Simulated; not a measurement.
Here is the system:

Co$_{3}$BPd:
```cif
data_BCo3Pd
_chemical_formula_sum 'Co3 Pd1 B1'
_space_group_name_H-M_alt 'P 1'
_space_group_IT_number 1
_cell_length_a 3.83527
_cell_length_b 3.83527
_cell_length_c 3.83527
_cell_angle_alpha 90.000
_cell_angle_beta 90.000
_cell_angle_gamma 90.000
loop_
_space_group_symop_operation_xyz
  'x, y, z'
loop_
_atom_site_label
_atom_site_type_symbol
_atom_site_fract_x
_atom_site_fract_y
_atom_site_fract_z
_atom_site_occupancy
Co1 Co 0.50000 0.50000 0.00000 1
Co2 Co 0.00000 0.50000 0.50000 1
Co3 Co 0.50000 0.00000 0.50000 1
Pd1 Pd 0.00000 0.00000 0.00000 1
B1 B 0.50000 0.50000 0.50000 1
```
The run is spin-polarised; directions of the spins, atom by atom: ↑ ↑ ↑ ↑ 0.

This is the r²SCAN-relaxed structure.

Q: All from plane-wave PAW r²SCAN, unless another level is named. Predict the electronic character.

A: metallic (no gap).

Q: Next, the formation energy from the elements (no fitted shifts)?

A: 0.16 eV/atom.

Q: Predict the density of states at the Fermi level.

A: 0.62 states/eV per atom (mean over ±0.08 eV).

Space group Pm-3m. The start of the workflow was typed in or built on a structure type; neither database checked (COD, Materials Project) lists it. Its standing as an ambient phase is unchecked. The r²SCAN relaxation kept the symmetry of its start; its stability against distortions is not shown here. The final state is ferromagnetic, the only order run, not a proven ground state. Its formation energy is positive at this level, so the cell may be metastable or incomplete. Other orbital occupations within this spin state were not tried. The references are the lowest solids computed at this level, not always the standard phases. Scalar-relativistic: spin–orbit coupling is off unless named, which matters more the heavier the elements.

Potentials: the earlier of the program's two PAW sets. The files were generated under PBE; for other functionals the program regenerates the frozen cores, and for LDA and PBEsol the local potential too.
